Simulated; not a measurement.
Input and command of a plane-wave DFT calculation:

```yaml
crystal:
  lattice:
    - [3.8167012553, 0.0, 0.0]
    - [0.0, 3.8167012553, 0.0]
    - [0.0, 0.0, 3.8167012553]
  atoms:
    - { symbol: Li, position: [0.0, 0.5, 0.5] }
    - { symbol: Li, position: [0.5, 0.0, 0.5] }
    - { symbol: Li, position: [0.5, 0.5, 0.0] }
    - { symbol: Pt, position: [0.0, 0.0, 0.0] }
basis:
  ecutwfc: 420
kpoints:
  mp_grid: { grid: [6, 6, 6] }
hamiltonian:
  xc: pbe
scf:
  occupations: { method: gaussian, width: 0.1 }
  lower_state_search: "off"
output:
  forces: true
  stress: true
  eigenvalues: true
```

```bash
dft run input.yaml --threads 1 --pin off --max-ram 2560MiB --backend cpu --events-out ev --progress --plain --runs-dir out
```

Processor: Arm Neoverse V1, 1 thread, on a host shared with other jobs.

Task: How long does it run, and how much memory does it take?

Result: About 1.1 s on 1 thread of Arm Neoverse V1, on a shared host, peak memory 0.29 GiB. It solves 18 bands at 20 k points (the mesh reduced by the symmetry that the task leaves, which can be less than the crystal's) with about 1045 plane waves, in 6 SCF iterations.
